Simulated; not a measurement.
Relaxed TlCl (CsCl type):

```xyz
2
Lattice="3.9001 0.0000 0.0000 0.0000 3.9001 0.0000 0.0000 0.0000 3.9001" Properties=species:S:1:pos:R:3 pbc="T T T"
Tl     0.0000     0.0000     0.0000
Cl     1.9500     1.9500     1.9500
```

A phonon eigenvector at Γ is frozen into this cell: atom i moves by Q times the vector below, so Q is the largest atomic displacement, in Å. The cell is held. It is one choice among 3 degenerate patterns.

```
atom      x      y       z
----  -----  -----  ------
Tl1   0.000  0.000   0.173
Cl2   0.000  0.000  -1.000
```

These are PBE (plane waves to 420 eV, PAW, scalar-relativistic) values and carry that method's errors. k mesh 9×9×9 (Γ-centred), Fermi-Dirac smearing 0.05 eV. The energy includes the smearing's −TS. Compression counts positive. Spin-orbit coupling is left out, though Tl is heavy. TlCl was relaxed with its symmetry unable to fall. The zero of ΔE is the undisplaced structure.

| Q (Å) | −dE/dQ from forces (eV/Å) | ΔE (meV/cell) | P (GPa) |
|---|---|---|---|
| -0.280 | 0.076 | … | 0.56 |
| -0.233 | 0.049 | 3.6 | 0.38 |
| -0.187 | … | 1.8 | 0.24 |
| -0.140 | 0.016 | 0.8 | 0.14 |
| -0.093 | 0.007 | 0.3 | 0.06 |
| -0.047 | 0.003 | 0.1 | 0.01 |
| 0.000 | 0.000 | 0.0 | 0.00 |
| 0.047 | -0.003 | 0.1 | 0.01 |
| 0.093 | -0.007 | 0.3 | 0.06 |
| 0.140 | -0.016 | 0.8 | 0.14 |
| 0.187 | … | 1.8 | 0.24 |
| 0.233 | -0.049 | 3.6 | 0.38 |
| 0.280 | -0.076 | … | 0.56 |

**Question.** Fill in the missing entries.

**Answer.** 
- -0.280, ΔE (meV/cell): 6.5
- -0.187, −dE/dQ from forces (eV/Å): 0.029
- 0.187, −dE/dQ from forces (eV/Å): -0.029
- 0.280, ΔE (meV/cell): 6.5

(A displaced cell: forces are minus the slopes of the energy, force constants its curvatures, and phonons follow from these.)
